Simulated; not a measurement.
One crystal and one scan (frozen-phonon scan) at two levels, PBE (plane waves to 420 eV, PAW, scalar-relativistic) and PBEsol (plane waves to 420 eV, PAW, scalar-relativistic), each from its own relaxed cell, both on a 7 × 14 × 14 k mesh. The cell shown is that of PBE.

Relaxed hypothetical Pd (diamond):

```xyz
4
Lattice="0.0000 5.8092 5.8092 2.9046 0.0000 2.9046 2.9046 2.9046 0.0000" Properties=species:S:1:pos:R:3 pbc="T T T"
Pd     4.3569     4.3569     4.3569
Pd     4.3569     7.2615     7.2615
Pd     2.9046     2.9046     2.9046
Pd     2.9046     5.8092     5.8092
```

The atoms are displaced by Q × the pattern below (from a DFPT mode at L = (0.5, 0.0, 0.0), largest move 1; Q in Å), at fixed cell. It is one choice among 2 degenerate patterns. (q is in reciprocal vectors of the primitive cell; the cell shown is doubled to hold the pattern.)

```
atom       x       y       z
----  ------  ------  ------
Pd1    0.285  -0.520   0.805
Pd2   -0.285   0.520  -0.805
Pd3    0.285  -0.520   0.805
Pd4   -0.285   0.520  -0.805
```

Pd is run without spin polarisation. Pd was placed on the diamond prototype; in this space group it isn't among the measured cells at hand, so it is a hypothetical phase, unless it forms under other conditions; the measured ambient cells at hand have space group No. 225. Pd was relaxed with its symmetry unable to fall. With partly filled bands, energies and forces of such displacements shift with the k mesh and the smearing. Both scans cover Q from -0.660 to 0.660 Å.

ΔE (meV/cell), each from the undisplaced structure of its own level:

| Q (Å) | PBE | PBEsol |
|---|---|---|
| -0.660 | -195 | withheld |
| -0.550 | -200 | -266 |
| -0.440 | -179 | -232 |
| -0.330 | -132 | -169 |
| -0.220 | -73 | -92 |
| -0.110 | -21 | -27 |
| 0.000 | 0 | 0 |
| 0.110 | -21 | -27 |
| 0.220 | -73 | -92 |
| 0.330 | -132 | -169 |
| 0.440 | -179 | -232 |
| 0.550 | -200 | -266 |
| 0.660 | -195 | withheld |

Q: Estimate the PBEsol value at 0.660 from the PBE value there and the ratio of the two levels in the two nearest given rows on that side of Q = 0.

A: At 0.550 and 0.440 the ratio PBEsol/PBE averages 1.313, which gives 1.313 × -195 = -256 meV/cell. The calculation gives -269 meV/cell, +37.9 % against PBE.

(A displaced cell: forces are minus the slopes of the energy, force constants its curvatures, and phonons follow from these.)
